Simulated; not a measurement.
A run. Input:

Input:
```yaml
crystal:
  lattice:
    - [0.0, 2.1674690411, 2.1674690411]
    - [2.1674690411, 0.0, 2.1674690411]
    - [2.1674690411, 2.1674690411, 0.0]
  atoms:
    - { symbol: N, position: [0.0, 0.0, 0.0] }
    - { symbol: Mo, position: [0.5, 0.5, 0.5] }
kpoints:
  mp_grid: { grid: [16, 16, 16] }
basis: { xc_grid: 2 }
hamiltonian:
  xc: pbe
  pseudopotentials: { kind: paw }
scf:
  occupations: { method: gaussian, width: 0.05 }
checkpoint: { read: metal.run }
output: { bader: true, populations: true }
```

Output (shortened):

```
Pseudopotential: N, paw, valence charge 5
Pseudopotential: Mo, paw, valence charge 14
Functional definition: PBE
Crystal: 2 atoms, lattice volume = 20.365 Å³
Basis set: ecut = 420 eV, 411 PW (Γ), exchange–correlation on 48×48×48 points (8 copies of the dense FFT grid, shifted against one another)
Bands: 18, of which v1, the nominal top of the filled ones, is band 10 counted from 1 (9 counted from 0)
Symmetry: 48 space group operations
Space group: Fm-3m (ITA 225), of the structure as read, at distance tolerance 2.7e-5 Å
k-points: 145 of 4096
Stability of the state it starts from, as read at its close in the unpolarized treatment …
iter 1 solved again at ethr=2.88e-8 eV; its pass at ethr=3.10e-3 eV (dr2=5.47e-6 eV) is discarded
SCF iter   1: F=—  HF=-5340.051304 eV  |F-HF|=—  |Δ(HF+E_count)|=         —  Δρ=7.25e-7  dr2=5.01e-11  ethr=2.88e-8  ⟨swp⟩=3.1  Hψ=19723  notcnv=0
preconditioner: auto → none
SCF iter   2: F=-5340.051304 eV  HF=-5340.051304 eV  |F-HF|=9.09e-13  |Δ(HF+E_count)|=   1.38e-9  Δρ=2.00e-7  dr2=3.19e-12  ethr=1.00e-12  ⟨swp⟩=4.8  Hψ=8604  notcnv=0
SCF 1 converged in 2 iterations: F = -5340.051304 eV  dr2 = 3.19e-12
SCF converged after 2 iterations
Free energy (F): -5340.051304 eV
Harris-Foulkes:  -5340.051304 eV  (|F-HF|=9.09e-13)
Internal energy: -5340.049978 eV  (E = F + TS)
E sigma→0 (E₀):  -5340.050641 eV
Entropy (-TS):   -0.001326 eV (-0.663 meV/atom)
Fermi energy:    21.157943 eV
--- Per-component energies (eV) ---
  E_band       = -19.289547
  E_kinetic    = 573.847758
  E_local      = -874.681138  (includes V_loc(G=0)·N_el)
  E_nonlocal   = 188.479345
  E_hartree    = 280.872287
  E_xc         = -243.939251
  E_vxc        = -306.021437  (∫ρ·V_xc dr)
  E_paw        = -3328.343845  (= ΣΔE_a)
  E_vpaw       = -162.658752  (= ΣTr[D̂ρ^β])
  E_aug_tail   = 0.000106  (compensation charges beyond the density's cutoff)
  E_ewald      = -1936.285240
  E_smearing   = -0.001326  (= −TS)
  E_closure    = 0.000000  (closes the sum)
  Σ components = -5340.051304   (vs F -5340.051304, Δ=0.00e0)
  [band-id]    e_kinetic+e_local+e_nonlocal+2·e_hartree+e_vxc+e_vpaw+e_augmentation_tail = -19.289543   (vs E_band -19.289547, Δ=3.67e-6)
--- Band table (eV; the first three rows and the last of 145) ---
  k-point 0: bands = ["-41.2530", "-15.0316", "-15.0316", "-15.0316", "3.1924", "17.8311", "17.8311", "17.8311", "18.3877", "18.3877", "18.3877", "19.9788", "19.9788", "24.5760", "31.2981", "43.3052", "43.3052", "43.3052"]
  k-point 1: bands = ["-41.2494", "-15.0621", "-15.0343", "-15.0343", "3.2733", "17.1934", "17.3239", "17.3239", "18.5611", "18.5611", "18.8123", "20.4895", "20.4895", "24.8114", "31.5209", "42.5163", "42.8972", "42.8972"]
  k-point 2: bands = ["-41.2392", "-15.1483", "-15.0422", "-15.0422", "3.5072", "16.1966", "16.5016", "16.5016", "18.8553", "18.8553", "19.2697", "21.5367", "21.5367", "25.4233", "32.1137", "41.0236", "41.7422", "41.7422"]
  k-point 144: bands = ["-41.1273", "-15.4827", "-15.4827", "-15.3051", "4.6795", "14.1714", "14.6732", "14.6732", "20.4856", "20.4856", "22.6156", "23.5016", "24.5682", "32.6919", "32.7906", "32.7906", "36.9835", "40.4655"]
--- Löwdin populations: 2 sites ---
  site symbol       q [e]
     0      N      5.6510
     1     Mo     13.2801
  spilling = 0.003628 (of n_electrons = 19.000000)
--- Bader charges: 2 sites ---
  site symbol  charge [e]  shift [e]
     0      N     -1.5458     0.0001
     1     Mo      1.5458     0.0001
  shift: an alarm, by how much a part of what the PAW files miss would move the charge. Where it is large, compare
  with a run on PAW files of another source; a small one proves nothing
  estimated error of the sums over rays = 4.2e-4 e
```

Cost: very roughly 9 core-seconds on shared cores.

A made-up cell: these elements were put on the sites of a structure type; the Crystallography Open Database copy checked does not list it. COD files the formula under space group No. 186, so this cell is another polymorph or a model. Its standing as an ambient phase is unchecked. The cell was relaxed with PBE under the symmetry of its start. At this level the phase is mechanically unstable. The run is not spin-polarised. With an odd number of electrons in the cell and no spin polarisation, the count alone makes it a metal. Scalar-relativistic: spin–orbit coupling is off unless named, which matters more the heavier the elements.

Potentials: the later of the program's two PAW sets.

The program is a plane-wave DFT code.
